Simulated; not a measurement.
NbB:
```yaml
crystal:
  lattice:
    - [3.09256, 0.00000, 0.00000]
    - [-1.54628, 2.67824, 0.00000]
    - [0.00000, 0.00000, 32.00000]
  atoms:
    - { symbol: B, position: [0.33333, 0.66667, 0.50000] }
    - { symbol: B, position: [0.66667, 0.33333, 0.50000] }
    - { symbol: Nb, position: [0.00000, 0.00000, 0.54757] }
    - { symbol: Nb, position: [0.00000, 0.00000, 0.45243] }
```
Free-standing layer in the xy plane with vacuum along z and no interaction between images.

In-plane strain on the r²SCAN+D4-relaxed layer, atoms relaxed; plane-wave PAW r²SCAN+D4. Strained cells keep their symmetry and size, so buckling under compression is not allowed; words on stability below refer to the unstrained layer.

| strain x / y (%) | ΔE (meV/atom) | tension xx (N/m) | tension yy (N/m) | thickness (Å) | work function (eV) |
|---|---|---|---|---|---|
| -4 / -4 | 69.3 | -14.19 | -14.19 | 3.17 | 4.57 |
| -2 / -2 | [?] | [?] | [?] | [?] | [?] |
| -1 / 0 | 1.4 | -2.20 | -0.90 | 3.06 | 4.65 |
| 0 / 0 | 0.0 | 0.00 | 0.00 | 3.04 | 4.65 |
| 1 / 0 | 1.3 | 1.95 | 0.81 | 3.03 | 4.66 |
| 2 / 2 | [?] | [?] | [?] | [?] | [?] |
| 4 / 4 | 57.9 | 10.54 | 10.54 | 2.96 | 4.66 |

Q: What belongs in the gaps?

A: 
- 2 / 2, ΔE (meV/atom): 14.6
- 2 / 2, tension xx (N/m): 5.58
- 2 / 2, tension yy (N/m): 5.58
- 2 / 2, thickness (Å): 2.99
- 2 / 2, work function (eV): 4.68
- -2 / -2, ΔE (meV/atom): 17.1
- -2 / -2, tension xx (N/m): -6.98
- -2 / -2, tension yy (N/m): -6.98
- -2 / -2, thickness (Å): 3.09
- -2 / -2, work function (eV): 4.62

Space group P6/mmm (hexagonal MBene M2B2-type). The layer was typed in or built on a layer type; whether it exists free-standing was not checked. Symmetry was held in the r²SCAN+D4 relaxation; whether a distortion lowers the energy is not shown. The run is not spin-polarised. Scalar-relativistic: spin–orbit coupling is off unless named, which matters more the heavier the elements.

Potentials: the later of the program's two PAW sets.
